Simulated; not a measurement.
Relaxed candidate structures of Ta2Si:

A. P4/mbm (No. 127), tP6; a = b = 6.048 Å, c = 2.805 Å, α = β = γ = 90.00°; Si 2b (0.500, 0.500, 0.500); Ta 4g (0.161, 0.339, 0.000)

B. P-62m (No. 189), hP9; a = b = 7.0453 Å, c = 3.3876 Å, α = β = 90.00°, γ = 120.00°; Ta 3f (0.000, 0.262, 0.000); Ta 3g (0.404, 0.404, 0.500); Si 1b (0.000, 0.000, 0.500); Si 2c (0.333, 0.667, 0.000)

C. P4/mmm (No. 123), tP3; a = b = 4.121 Å, c = 3.250 Å, α = β = γ = 90.00°; Si 1b (0.000, 0.000, 0.500); Ta 2f (0.000, 0.500, 0.000)

**Question.** Order them by energy per atom (lowest first) at the level r2SCAN (plane waves to 500 eV, PAW, scalar-relativistic).

**Answer.** B (reference), A (+0.55 eV/atom), C (+0.68 eV/atom)

The lowest structure calculated, I4/mcm, tI12, AFLOW prototype A2B_tI12_140_h_a (C16, as in Al2Cu), is not among these; it lies 0.14 eV/atom below the lowest of them. Each run could gain symmetry but not lose that of its start, so entries can be saddle points. All of these are generated cells (placed on structure types, drawn at random, substituted or restacked) that were not matched to a known phase here. The real structure of this composition may not be among these, and whether this composition forms is not checked here. Static energies at zero pressure. Each cell has its own k-point mesh; energy differences are given only to the digits this allows. No spin polarisation in the result.
